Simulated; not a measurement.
An input:

Input:
```yaml
crystal:
  lattice:
    - [1.6551871147, -5.6700787464, 0.0]
    - [1.6551871147, 5.6700787464, 0.0]
    - [0.0, 0.0, 8.8540411659]
  atoms:
    - { symbol: Hf, position: [0.6284809749, 0.3715190251, 0.9579210599] }
    - { symbol: Hf, position: [0.3715190251, 0.6284809749, 0.0420789401] }
    - { symbol: Hf, position: [0.3715190251, 0.6284809749, 0.4579210599] }
    - { symbol: Hf, position: [0.6284809749, 0.3715190251, 0.5420789401] }
    - { symbol: Hf, position: [0.9563691604, 0.0436308396, 0.75] }
    - { symbol: Hf, position: [0.0436308396, 0.9563691604, 0.25] }
    - { symbol: Al, position: [0.2527731855, 0.7472268145, 0.75] }
    - { symbol: Al, position: [0.7472268145, 0.2527731855, 0.25] }
    - { symbol: N, position: [0.0, 0.0, 0.0] }
    - { symbol: N, position: [0.0, 0.0, 0.5] }
kpoints:
  mp_grid: { grid: [13, 13, 5] }
hamiltonian:
  xc: r2scan
  pseudopotentials: { kind: paw }
scf:
  occupations: { method: gaussian, width: 0.05 }
relax:
  f_tol: 0.01
  max_steps: 60
  cell: { stress_tol: 0.015 }
output: { eigenvalues: true }
```

Task: How many symmetry operations and irreducible k-points will the run report?

Result: 8 operations, 147 of 845 k-points.

Task: With a cutoff of 500 eV, how many plane waves at Γ?

Result: 4191.

It took very roughly 26 core-minutes on shared server cores.

Space group Cmcm. The workflow started from a Materials Project entry (that database holds measured and hypothetical structures alike); the Crystallography Open Database copy checked does not list it. Whether it is the stable phase at ambient conditions was not checked. The r²SCAN relaxation kept the symmetry of its start; whether a distortion lowers the energy is not shown. The run is not spin-polarised. Spin–orbit coupling is left out wherever it is not named.

Potentials: the later of the program's two PAW sets.

The program is a plane-wave DFT code.
